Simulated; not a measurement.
ZnS:
Space group P6₃/mmc (No. 194); a = b = 3.5649 Å, c = 5.8165 Å, α = β = 90.00°, γ = 120.00°

```
atom  site  symmetry       x       y       z
----  ----  --------  ------  ------  ------
Zn      2a      -3m.  0.0000  0.0000  0.0000
S       2c      -6m2  0.3333  0.6667  0.2500
```

Relaxed with PBEsol.

Q: Decompose the optical modes at the zone centre into irreducible representations, and say which are infrared and Raman allowed.

A: Point group 6/mmm: Γ_opt = A2u + B1g + B2u + E1u + E2g + E2u. Infrared: A2u, E1u. Raman: E2g.

Q: Assign frequencies (DFPT, plane-wave PAW PBEsol; without the LO–TO term).

A: E2u 60, A2u 76, E1u 153, E2g 191, B2u 215, B1g 292 cm⁻¹.

Subscripts of B labels follow the axes of the standard setting.

Space group P6_3/mmc (NiAs type). The start of the workflow was typed in or built on a structure type; neither database checked (COD, Materials Project) lists it. It is not the phase usual at ambient conditions (space group No. 186, 216). The PBEsol relaxation kept the symmetry of its start; phonons on a q-mesh show weakly imaginary modes.

Potentials: the earlier of the program's two PAW sets. The files were generated under PBE; for other functionals the program regenerates the frozen cores, and for LDA and PBEsol the local potential too.
